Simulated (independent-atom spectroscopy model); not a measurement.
## IrO₂: X-ray fluorescence

Material: IrO₂, density 11.66 g/cm³ (nominal value). Simulated primary fluorescence of a thick homogeneous sample (Sherman equation, xraylib cascade cross sections); no secondary enhancement or detector response. Only a fixed set of main lines is modelled (Kα, Kβ; from Sc Lℓ, Lη, Lα, Lβ1-4,6,15, Lγ1-3; from Gd Mα and Mβ, which are rough), and Siegbahn partners within 80 eV are merged at their weighted mean. Lines under 1 keV or 0.3 % are left out.

Conditions: 30 keV photons, incidence 45°, take-off 45° from the surface.

| energy (keV) | assignment | relative intensity | depth (μm) |
| --- | --- | --- | --- |
| 1.979 | Ir Mα1,2 | 2.1 | 0.59 |
| 2.052 | Ir Mβ | 0.80 | 0.52 |
| 8.041 | Ir Lℓ | 3.6 | 3.3 |
| 9.167 | Ir Lα1,2 | 100.0 | 4.4 |
| 9.650 | Ir Lη | 1.8 | 4.9 |
| 10.510 | Ir Lβ4 | 14.9 | 5.8 |
| 10.525 | Ir Lβ6 | 1.6 | 5.8 |
| 10.708 | Ir Lβ1 | 81.0 | 6.0 |
| 10.868 | Ir Lβ3 | 19.1 | 6.2 |
| 10.919 | Ir Lβ2,15 | 26.1 | 6.2 |
| 12.513 | Ir Lγ1 | 10.3 | 4.0 |
| 12.841 | Ir Lγ2 | 2.1 | 3.2 |
| 12.924 | Ir Lγ3 | 2.7 | 3.2 |

The depth is the 1/e sampling depth of each line in this geometry.

No peak is listed for O: its lines are not excited, lie outside the range or fall under the cut.
